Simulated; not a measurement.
Consider the following.

CuGe2N3:
```xyz
12
Lattice="4.7335 -2.7257 0.0000 4.7335 2.7257 0.0000 0.0000 0.0000 5.1748" Properties=species:S:1:pos:R:3 pbc="T T T"
Cu     4.7335    -0.9297     5.1561
Cu     4.7335     0.9297     2.5687
Ge     6.2824     1.8076     0.0422
Ge     3.1847    -1.8076     2.6296
Ge     3.1847     1.8076     0.0422
Ge     6.2824    -1.8076     2.6296
N      1.7316    -0.8227     3.3337
N      7.7355     0.8227     0.7463
N      7.7355    -0.8227     3.3337
N      1.7316     0.8227     0.7463
N      4.7335    -1.0214     3.1611
N      4.7335     1.0214     0.5737
```

This is the PBEsol-relaxed structure.

Problem. All from PBEsol in a plane-wave PAW code, unless another level is named. Give the electronic character.

Solution. no gap, with almost no states at the Fermi level (zero-gap or semimetallic).

Problem. What about the formation energy from the elements (no fitted shifts)?

Solution. -0.025 eV/atom.

Problem. Next, the gap with spin–orbit coupling?

Solution. none (metallic).

Space group Cmc2_1. The workflow started from a Materials Project entry (that database holds measured and hypothetical structures alike); the Crystallography Open Database copy checked does not list it. Its standing as an ambient phase is unchecked. The cell was relaxed with PBEsol under the symmetry of its start; whether a distortion lowers the energy is not shown. The run is not spin-polarised. The references are the lowest solids computed at this level, not always the standard phases (solids in place of the gases). Scalar-relativistic: spin–orbit coupling is off unless named, which matters more the heavier the elements.

Potentials: the later of the program's two PAW sets.
